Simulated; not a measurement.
This run works on a proposed trial structure, not on a known crystal.

Input and command of a plane-wave DFT calculation:

```yaml
crystal:
  lattice:
    - [3.2, 0.0, 0.0]
    - [0.0, 3.2, 0.0]
    - [0.0, 0.0, 9.67]
  atoms:
    - { symbol: Ta, position: [0.0, 0.5, 0.5833] }
    - { symbol: Ta, position: [0.5, 0.0, 0.4167] }
    - { symbol: Ta, position: [0.5, 0.0, 0.75] }
    - { symbol: Ta, position: [0.0, 0.5, 0.25] }
    - { symbol: Ga, position: [0.0, 0.5, 0.9167] }
    - { symbol: Ga, position: [0.5, 0.0, 0.0833] }
basis:
  ecutwfc: 420
kpoints:
  mp_grid: { grid: [5, 5, 2] }
hamiltonian:
  xc: pbe
scf:
  occupations: { method: gaussian, width: 0.2 }
  lower_state_search: "off"
output:
  forces: true
  stress: true
  eigenvalues: true
relax:
  adjacent_minimum: "off"
  f_tol: 0.08
  max_steps: 16
  cell: { stress_tol: 0.8 }
```

```bash
dft run input.yaml --threads 1 --pin off --max-ram 2560MiB --backend cpu --events-out ev --progress --plain --runs-dir out
```

Processor: Intel(R) Xeon(R) Processor @ 2.50GHz (Skylake/Cascade Lake), 1 thread, on a host shared with other jobs.

**Question.** Estimate time, memory and problem size.

**Answer.** About 2.1 min, peak memory 0.42 GiB. It solves 47 bands at 12 k points (after reduction by symmetry) with about 2073 plane waves (on the last cell), in 81 SCF iterations over 11 ionic steps.
